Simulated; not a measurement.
The relaxed structure here is a generated cell of Si: the first start was made by placing the elements on the sites of a structure type, and the end was not matched to a known phase here, so it may be hypothetical. Known forms of Si include space group No. 227.

The end point of a relaxation of Si. Space group R-3m (No. 166). The numbers are results of r2SCAN (plane waves to 500 eV, PAW, scalar-relativistic), not measurements.

```cif
data_Si36
_chemical_formula_sum 'Si36'
_space_group_name_H-M_alt 'R-3m :H'
_space_group_IT_number 166
_space_group_name_Hall '-R 3 2"'
_cell_length_a 7.16726
_cell_length_b 7.16726
_cell_length_c 14.89243
_cell_angle_alpha 90.000
_cell_angle_beta 90.000
_cell_angle_gamma 120.000
loop_
_atom_site_label
_atom_site_type_symbol
_atom_site_symmetry_multiplicity
_atom_site_Wyckoff_symbol
_atom_site_fract_x
_atom_site_fract_y
_atom_site_fract_z
_atom_site_occupancy
Si1 Si 18 h 0.24159 0.12079 0.09811 1
Si2 Si 18 h 0.21954 0.43908 0.04220 1
```
(The calculation used a cell of 12 atoms; values per cell refer to that cell.)

| Item | Value |
|---|---|
| Volume per atom | 18.40 Å³ |
| Density | 2.53 g/cm³ |
| Band gap | zero (metallic) |
| Density of states at the Fermi level | about 0.25 states/eV/atom (0.05 eV Fermi–Dirac broadening, 7×7×7 k-mesh) |
| Shortest distances | Si–Si 2.34 Å |
| k-mesh | 7×7×7 |

Band energies at high-symmetry points (eV from the Fermi level; labels of this space group; no spin-orbit coupling), from −5 eV up to 1.8 eV:

```
point                                                                                                          energies
-----  ----------------------------------------------------------------------------------------------------------------
Γ                                 -4.84 -4.27 -2.70 -2.34 -2.26 -2.26 -2.25 -2.25 -0.74 -0.74 -0.22 1.50 1.50 1.72 1.72
T      -4.46 -2.73 -2.73 -2.50 -2.02 -1.59 -1.59 -1.22 -1.22 -0.69 -0.46 -0.14 -0.09 0.58 0.58 1.07 1.36 1.36 1.79 1.79
H2                     -4.82 -4.14 -4.09 -3.56 -3.48 -3.18 -2.80 -2.23 -2.06 -1.45 -0.78 -0.68 0.16 0.79 1.39 1.53 1.62
H0                     -4.82 -4.14 -4.09 -3.56 -3.48 -3.18 -2.80 -2.23 -2.06 -1.45 -0.78 -0.68 0.16 0.79 1.39 1.53 1.62
L                           -4.93 -4.33 -4.31 -3.19 -2.92 -2.53 -2.15 -1.62 -1.33 -0.88 -0.28 -0.03 0.19 0.34 1.56 1.65
S0                                      -4.76 -4.27 -3.92 -3.85 -3.12 -2.83 -2.58 -2.14 -1.62 -0.80 0.08 0.16 0.85 1.00
S2                                      -4.76 -4.27 -3.92 -3.85 -3.12 -2.83 -2.58 -2.14 -1.62 -0.80 0.08 0.16 0.85 1.00
F                             -4.82 -4.28 -3.95 -3.54 -3.48 -2.75 -2.42 -2.24 -0.77 -0.62 0.27 0.27 0.57 0.95 1.09 1.14
```

No spin polarisation in the result.

The run could not lose the symmetry of its start: the end is stationary, and may be a saddle point rather than a minimum.
